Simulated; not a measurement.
Relaxed-ion elastic tensor of Li₂S (anti-fluorite, Fm-3m) in GPa (Voigt order), r²SCAN (plane waves, PAW); density 1.66 g/cm³, 15.35 Å³ per atom.

```
88.2  19.4  19.4   0.0   0.0   0.0
19.4  88.2  19.4   0.0   0.0   0.0
19.4  19.4  88.2   0.0   0.0   0.0
 0.0   0.0   0.0  35.8   0.0   0.0
 0.0   0.0   0.0   0.0  35.8   0.0
 0.0   0.0   0.0   0.0   0.0  35.8
```

Q: Is the crystal mechanically stable?

A: Yes: the smallest eigenvalue of C is 35.8 GPa.

Q: Work out the Voigt, Reuss and Hill averages.

A: K_V = 42.4, K_R = 42.4, K_H = 42.4; G_V = 35.2, G_R = 35.2, G_H = 35.2 GPa.

Q: Give Young's modulus, Poisson's ratio, Pugh's ratio and the universal anisotropy index.

A: E = 9KG/(3K + G) = 82.8 GPa; ν = 0.17; K/G = 1.20 (brittle by the Pugh limit of 1.75); A_U = 5G_V/G_R + K_V/K_R − 6 = 0.00.

Q: Estimate the sound speeds and the Debye temperature.

A: v_l = √((K + 4G/3)/ρ) = 7340 m/s, v_t = √(G/ρ) = 4610 m/s, mean 5080 m/s; Θ = (h/k)(3n/4πV)^(1/3) v_m = 608 K.

Q: Give the Zener ratio and Young's modulus along [100], [110] and [111].

A: A = 2C44/(C11 − C12) = 1.04; 1/E = S11 − 2(S11 − S12 − S44/2)Γ with Γ = 0, 1/4, 1/3 gives 81.2, 83.2, 83.9 GPa.

Symmetry was held in the r²SCAN relaxation; phonons on a q-mesh show no instability.

Potentials: the later of the program's two PAW sets.
